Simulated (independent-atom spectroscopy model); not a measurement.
## La₃S₄: microprobe k-ratios

Material: La₃S₄, density 5.498 g/cm³ (from a cell in the Crystallography Open Database). Simulated microprobe data: single-scattering Monte Carlo (8000 tracks, Dirac elastic cross sections, Joy-Luo stopping), k-ratios against notional pure-element standards, absorption on the way out, no fluorescence or Coster-Kronig feeding. H to Be give no line.

Beam 10 keV at normal incidence, take-off angle 52.5°.

```
 line  mass share (%)  k-ratio  k / mass fraction  escaping fraction  mean depth (nm)
La Lα            76.5    0.683               0.89               0.97              120
 S Kα            23.5    0.267               1.13               0.87              150
```

Run: 0.36 s of CPU time on 1 thread of Intel(R) Xeon(R) Processor @ 2.60GHz (shared host), peak memory 0.87 GiB. The time includes the standards where they had not yet been cached.
